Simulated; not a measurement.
Bi2Se3:
```
CELL_PARAMETERS angstrom
      2.07460     1.19777     9.82356
     -2.07460     1.19777     9.82356
      0.00000    -2.39554     9.82356
ATOMIC_POSITIONS crystal
  Bi 0.39900 0.39900 0.39900
  Bi 0.60100 0.60100 0.60100
  Se 0.00000 0.00000 0.00000
  Se 0.21510 0.21510 0.21510
  Se 0.78490 0.78490 0.78490
```

Relaxed with r²SCAN+D4. Special points in fractions of this cell's reciprocal vectors: Γ (0.000, 0.000, 0.000); T (0.500, 0.500, 0.500); H2 (0.823, 0.177, 0.500); H0 (0.500, -0.177, 0.177); L (0.500, 0.000, 0.000); S0 (0.338, -0.338, 0.000); S2 (0.662, 0.000, 0.338); F (0.500, 0.000, 0.500).

List the band energies nearest the valence-band maximum at these points for the unnamed program at the r²SCAN+D4 with spin–orbit coupling level (PAW).

In eV from the valence-band maximum; about four levels below and three above (degenerate sets whole), none deeper than 8.9 eV; points with the same levels are listed once.

```json
[
 {"k": "Γ", "below": "-1.06 -1.06 0.00 0.00", "above": "0.03 0.03 1.49 1.49"},
 {"k": "T", "below": "-1.16 -1.16 -0.34 -0.34", "above": "0.35 0.35 1.34 1.34"},
 {"k": "H2", "below": "-0.98 -0.98 -0.66 -0.66", "above": "1.70 1.70 2.48 2.48"},
 {"k": "L", "below": "-1.24 -1.24 -0.54 -0.54", "above": "0.97 0.97 2.49 2.49"},
 {"k": "S0", "below": "-1.03 -1.03 -0.67 -0.67", "above": "1.72 1.72 2.52 2.52"},
 {"k": "F", "below": "-1.46 -1.46 -0.95 -0.95", "above": "1.32 1.32 2.37 2.37"}
]
```

Space group R-3m. The cell was relaxed with r²SCAN+D4 under the symmetry of its start.

Potentials: the earlier of the program's two PAW sets. The files were generated under PBE; for other functionals the program regenerates the frozen cores, and for LDA and PBEsol the local potential too.
